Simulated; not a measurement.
C:
```cif
data_C6
_chemical_formula_sum 'C6'
_space_group_name_H-M_alt 'P 1'
_space_group_IT_number 1
_cell_length_a 3.55636
_cell_length_b 3.55636
_cell_length_c 3.35726
_cell_angle_alpha 90.000
_cell_angle_beta 90.000
_cell_angle_gamma 120.000
loop_
_space_group_symop_operation_xyz
  'x, y, z'
loop_
_atom_site_label
_atom_site_type_symbol
_atom_site_fract_x
_atom_site_fract_y
_atom_site_fract_z
_atom_site_occupancy
C1 C 0.23240 0.46480 0.25000 1
C2 C 0.53520 0.76760 0.58333 1
C3 C 0.23240 0.76760 0.91667 1
C4 C 0.76760 0.53520 0.75000 1
C5 C 0.46480 0.23240 0.08333 1
C6 C 0.76760 0.23240 0.41667 1
```

Relaxed with PBEsol.

**Question.** Give the optical modes at the zone centre with their infrared activity from DFPT, PBEsol (plane waves, PAW).

**Answer.** Transverse frequencies, without the LO–TO term; a row sums one degenerate level.

| ω (cm⁻¹) | degeneracy | IR ((D/Å)²/amu) | activity | symmetry |
|---|---|---|---|---|
| 820 | 2 | 0.00 | IR-inactive | E2 |
| 840 | 1 | 0.00 | IR-inactive | B1 |
| 884 | 1 | 0.02 | IR | A2 |
| 1019 | 1 | 0.00 | IR-inactive | A1 |
| 1075 | 2 | 0.22 | IR | E1 |
| 1081 | 2 | 0.00 | IR-inactive | E2 |
| 1153 | 2 | 0.23 | IR | E1 |
| 1167 | 1 | 0.00 | IR-inactive | B1 |
| 1212 | 2 | 0.00 | IR-inactive | E2 |
| 1226 | 1 | 0.00 | IR-inactive | B2 |

Space group P6_122. The start of the workflow was typed in or built on a structure type; neither database checked (COD, Materials Project) lists it. It is not the phase usual at ambient conditions (space group No. 194, 227). The PBEsol relaxation kept the symmetry of its start; phonons on a q-mesh show no instability.

Potentials: the earlier of the program's two PAW sets. The files were generated under PBE; for other functionals the program regenerates the frozen cores, and for LDA and PBEsol the local potential too.
